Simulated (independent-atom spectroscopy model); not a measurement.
Calculated: angle-resolved photoelectron peak ratio of a uniform film on a substrate, with effective attenuation lengths from TPP-2M inelastic mean free paths (nominal band gaps) corrected for elastic scattering by the single-scattering albedo, Dirac-Hartree-Slater cross sections, magic-angle geometry in the dipole approximation. Angles are from the surface normal. Film In (6.75 g/cm³) on Si (2.33 g/cm³), photon energy 1253.6 eV, peaks In 3d5/2 (film) and Si 2s (substrate).

Attenuation lengths: 1.65 nm for the film peak in the film, 2.13 nm for the substrate peak in the film and 2.33 nm in the substrate.

Problem. The model is R = R∞·[1 − exp(−d/(L_f cos θ))]/exp(−d/(L_s cos θ)), with L_f and L_s the lengths of the film and substrate peaks in the film, and R∞ = 7.564 the ratio of the two bulk signals. How thick is the film?

```
emission angle (°)  film/substrate ratio
                 0                  6.88
                10                  7.01
                20                  7.44
                30                  8.25
                40                  9.69
                45                  10.8
                50                  12.3
                55                  14.5
```

Solution. d = 1.2 nm. At normal emission 1 − exp(−d/L_f) = 0.518 and exp(−d/L_s) = 0.569, which gives R ≈ 6.88.
